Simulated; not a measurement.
BaTiS3, first-principles data

BaTiS3:
```yaml
crystal:
  lattice:
    - [11.75689, 0.00000, 0.00000]
    - [-5.87844, 10.18176, 0.00000]
    - [0.00000, 0.00000, 5.91270]
  atoms:
    - { symbol: Ba, position: [0.66467, 0.00000, 0.29340] }
    - { symbol: Ba, position: [0.66467, 0.66467, 0.79340] }
    - { symbol: Ba, position: [0.00000, 0.66467, 0.29340] }
    - { symbol: Ba, position: [0.33533, 0.00000, 0.79340] }
    - { symbol: Ba, position: [0.33533, 0.33533, 0.29340] }
    - { symbol: Ba, position: [0.00000, 0.33533, 0.79340] }
    - { symbol: Ti, position: [0.33333, 0.66667, 0.62866] }
    - { symbol: Ti, position: [0.66667, 0.33333, 0.12866] }
    - { symbol: Ti, position: [0.66667, 0.33333, 0.62866] }
    - { symbol: Ti, position: [0.33333, 0.66667, 0.12866] }
    - { symbol: Ti, position: [0.00000, 0.00000, 0.93144] }
    - { symbol: Ti, position: [0.00000, 0.00000, 0.43144] }
    - { symbol: S, position: [0.00000, 0.83548, 0.71284] }
    - { symbol: S, position: [0.16452, 0.00000, 0.21284] }
    - { symbol: S, position: [0.16452, 0.16452, 0.71284] }
    - { symbol: S, position: [0.00000, 0.16452, 0.21284] }
    - { symbol: S, position: [0.83548, 0.00000, 0.71284] }
    - { symbol: S, position: [0.83548, 0.83548, 0.21284] }
    - { symbol: S, position: [0.16998, 0.66977, 0.84509] }
    - { symbol: S, position: [0.50021, 0.16998, 0.34509] }
    - { symbol: S, position: [0.33023, 0.50021, 0.84509] }
    - { symbol: S, position: [0.83002, 0.33023, 0.34509] }
    - { symbol: S, position: [0.49979, 0.83002, 0.84509] }
    - { symbol: S, position: [0.66977, 0.49979, 0.34509] }
    - { symbol: S, position: [0.66977, 0.16998, 0.84509] }
    - { symbol: S, position: [0.16998, 0.50021, 0.34509] }
    - { symbol: S, position: [0.50021, 0.33023, 0.84509] }
    - { symbol: S, position: [0.33023, 0.83002, 0.34509] }
    - { symbol: S, position: [0.83002, 0.49979, 0.84509] }
    - { symbol: S, position: [0.49979, 0.66977, 0.34509] }
```

Space group P6_3cm (No. 185); conventional cell a = b = 11.7569 Å, c = 5.9127 Å, α = β = 90.00°, γ = 120.00°.

Method: the unnamed program at the r²SCAN level (PAW). Structure relaxed to zero pressure with the same functional. Other levels are named where they apply.

**Cell and energy**

```
Quantity                                                       Value
-----------------------------------------------------  -------------
Volume per atom                                             23.59 Å³
Density                                                   3.96 g/cm³
Formation energy from the elements (no fitted shifts)  -1.95 eV/atom
```

**Electronic structure**

```
Property                                                      Result
----------------------------  --------------------------------------
Band gap                                            0.41 eV (direct)
Valence-band maximum                                            at Γ
Conduction-band minimum                                         at Γ
Electron effective mass       0.31, 0.31, 0.36 mₑ (principal values)
Hole effective mass              2.1, 2.1, 2.4 mₑ (principal values)
HSE06 gap on the r²SCAN cell                                 0.91 eV
Gap with spin–orbit coupling                                 0.41 eV
```

**Magnetism**

```
Item                                               Value
--------------  ----------------------------------------
Magnetic order  non-magnetic (starting moments vanished)
```

**Mechanics**

```
Quantity                              Result
----------------------------------  --------
Bulk modulus (Birch–Murnaghan fit)  42.7 GPa
Pressure derivative B′                   5.3
```

The start of the workflow was typed in or built on a structure type; neither database checked (COD, Materials Project) lists it. COD files the formula under space group No. 194. Whether it is the stable phase at ambient conditions was not checked. The cell was relaxed with r²SCAN under the symmetry of its start; its stability against distortions is not shown here. The workflow began spin-polarised and lost its moments. The references are the lowest solids computed at this level, not always the standard phases. Spin–orbit coupling is left out wherever it is not named.

Potentials: the later of the program's two PAW sets.
